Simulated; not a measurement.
An unnamed-code run. Input:

Unnamed-code input:
```yaml
crystal:
  lattice:
    - [2.2263005611, 0.0, 0.0]
    - [-1.1131502805, 1.9280328424, 0.0]
    - [0.0, 0.0, 3.5164629773]
  atoms:
    - { symbol: Be, position: [0.3333333333, 0.6666666667, 0.75] }
    - { symbol: Be, position: [0.6666666667, 0.3333333333, 0.25] }
kpoints:
  mp_grid: { grid: [21, 21, 12] }
  band_path:
    path:
      - [[0.0, 0.0, 0.0], [0.5, 0.0, 0.0], [0.3333333333, 0.3333333333, 0.0], [0.0, 0.0, 0.0], [0.0, 0.0, 0.5], [0.5, 0.0, 0.5], [0.3333333333, 0.3333333333, 0.5], [0.0, 0.0, 0.5]]  # Γ-M-K-Γ-A-L-H-A
      - [[0.5, 0.0, 0.5], [0.5, 0.0, 0.0]]  # L-M
      - [[0.3333333333, 0.3333333333, 0.5], [0.3333333333, 0.3333333333, 0.0]]  # H-K
    npoints: 12
basis: { xc_grid: 2 }
hamiltonian:
  xc: lda
  pseudopotentials: { kind: paw }
scf:
  n_extra_bands: 8
  convergence: { dr2_threshold: 0.0000000001 }
  occupations: { method: gaussian, width: 0.1 }
checkpoint: { write: metal.run }
output:
  forces: true
  stress: true
  eigenvalues: true
  cutoff_correction: 700 eV
  dos:
    e_range: [-15.0, 12.0]
    de: 0.05
    nscf_kmesh: { grid: [32, 32, 18] }
    projected: { site_lists: { cell: [Be] } }
```

Output (shortened):

```
Pseudopotentials: kind: paw
Pseudopotential: Be, paw, valence charge 2
Functional definition: SPW92
Crystal: 2 atoms, lattice volume = 15.094 Å³
Basis set: ecut = 420 eV, 299 PW (Γ), exchange–correlation on 30×30×48 points (8 copies of the dense FFT grid, shifted against one another)
Bands: 10, of which v1, the nominal top of the filled ones, is band 2 counted from 1 (1 counted from 0)
Symmetry: 24 space group operations
Space group: P63/mmc (ITA 194), of the structure as read, at distance tolerance 2.5e-5 Å
k-points: 336 of 5292
PAW frozen core: Be, regenerated for the run's functional, and the local potential with it
Initial wavefunctions: pseudopotential atomic-orbital guess
Eigensolver: davidson
Functional: x = slater, c = lda
SCF iter   1: F=—  HF=-176.466514 eV  |F-HF|=—  |Δ(HF+E_count)|=         —  Δρ=2.49e-3  dr2=5.32e-4  ethr=1.77e-3  ⟨swp⟩=5.2  Hψ=22650  notcnv=0  defer=512
all-band conjugate gradients solve this SCF's bands
preconditioner: auto → none
SCF iter   2: F=—  HF=-176.466277 eV  |F-HF|=—  |Δ(HF+E_count)|=   2.38e-4  Δρ=1.53e-3  dr2=2.05e-4  ethr=1.33e-5  ⟨swp⟩=1.1  Hψ=6096  notcnv=0  defer=519
SCF iter   3: F=—  HF=-176.466189 eV  |F-HF|=—  |Δ(HF+E_count)|=   8.74e-5  Δρ=4.64e-5  dr2=9.53e-8  ethr=5.12e-6  ⟨swp⟩=1.0  Hψ=2702  notcnv=0  defer=519
SCF iter   4: F=—  HF=-176.466188 eV  |F-HF|=—  |Δ(HF+E_count)|=   9.03e-7  Δρ=7.98e-6  dr2=5.98e-9  ethr=2.38e-9  ⟨swp⟩=2.4  Hψ=3379  notcnv=0  defer=519
iter 5 did not close the SCF: its close was put off for the readings that it lacked (scf_convergence_deferred on its scf_iter line)
SCF iter   5: F=-176.466188 eV  HF=-176.466188 eV  |F-HF|=7.93e-12  |Δ(HF+E_count)|=   1.38e-9  Δρ=4.63e-7  dr2=1.73e-11  ethr=1.49e-10  ⟨swp⟩=1.0  Hψ=2702  notcnv=0  defer=519
SCF iter   6: F=-176.466188 eV  HF=-176.466188 eV  |F-HF|=0.00e0  |Δ(HF+E_count)|=  8.67e-12  Δρ=1.85e-8  dr2=1.32e-14  ethr=1.00e-12  ⟨swp⟩=5.7  Hψ=13723  notcnv=0
SCF 1 converged in 6 iterations: F = -176.466188 eV  dr2 = 1.32e-14
NSCF: frozen V_eff on 111 k-points
NSCF: frozen V_eff on 1020 k-points
SCF converged after 6 iterations
Free energy (F): -176.466188 eV
Harris-Foulkes:  -176.466188 eV  (|F-HF|=0.00e0)
Internal energy: -176.464796 eV  (E = F + TS)
E sigma→0 (E₀):  -176.465492 eV
Entropy (-TS):   -0.001393 eV (-0.696 meV/atom)
Estimated correction to a cutoff of 700 eV: -0.000420 eV
Fermi energy:    8.405000 eV
--- Per-component energies (eV) ---
  E_band       = 12.891814
  E_kinetic    = 43.720044
  E_local      = 5.221634  (includes V_loc(G=0)·N_el)
  E_nonlocal   = 9.508300
  E_hartree    = 0.080199
  E_xc         = -39.886665
  E_vxc        = -42.480786  (∫ρ·V_xc dr)
  E_paw        = -110.373679  (= ΣΔE_a)
  E_vpaw       = -3.237775  (= ΣTr[D̂ρ^β])
  E_aug_tail   = -0.000001  (compensation charges beyond the density's cutoff)
  E_ewald      = -84.795202
  E_core_change = 0.060574  (= ΣΔE_core)
  E_smearing   = -0.001393  (= −TS)
  E_closure    =  0.000000  (closes the sum)
  Σ components = -176.466188   (vs F -176.466188, Δ=0.00e0)
  [band-id]    e_kinetic+e_local+e_nonlocal+2·e_hartree+e_vxc+e_vpaw+e_augmentation_tail = 12.891814   (vs E_band 12.891814, Δ=1.91e-8)
--- Forces (eV/Å), atoms counted from 1 ---
  atom   1  Be     0.00000000     0.00000000     0.00000000
  atom   2  Be     0.00000000     0.00000000     0.00000000
  max |Σ_I F_I| component: 3.70e-17 eV/Å
--- Stress (GPa, compression-positive) ---
       -0.010969       0.000000       0.000000
        0.000000      -0.010969       0.000000
        0.000000       0.000000      -0.013722
  P = ⅓ Tr σ = -0.0119 GPa (-0.119 kbar)
  The stress holds the Pulay correction. Without it, at fixed plane waves, as pw.x and ABINIT print it: P = -0.0354 GPa
  The stress includes an estimate of the error left by incomplete SCF convergence (largest component 0.0000 GPa).
--- Band table (eV; the first three rows and the last of 336) ---
  k-point 0: bands = ["-3.0865", "3.7294", "9.7028", "24.7425", "24.7425", "27.6541", "27.6541", "29.6397", "36.4003", "37.6552"]
  k-point 1: bands = ["-3.0266", "3.3866", "10.1895", "24.7980", "24.7980", "27.6325", "27.6325", "29.1673", "36.7032", "37.4106"]
  k-point 2: bands = ["-2.8467", "2.5859", "11.4200", "24.9619", "24.9619", "27.5585", "27.5585", "27.8872", "36.8828", "36.8828"]
  k-point 335: bands = ["7.1798", "7.1798", "8.7129", "8.7129", "15.1575", "15.1575", "24.9094", "24.9094", "33.2115", "33.2115"]
  band table: 10 of 10 bands, residual norms ≤ 1.0e-3 eV
```

Cost: very roughly 13 core-seconds on shared cores.

Space group P6_3/mmc (hcp (Mg type)). The cell was relaxed with LDA under the symmetry of its start. Axis ratios of metals converge slowly with the k-mesh, so a and c are less sure than the volume.

Potentials: the later of the program's two PAW sets.

The unnamed code is a plane-wave DFT program.
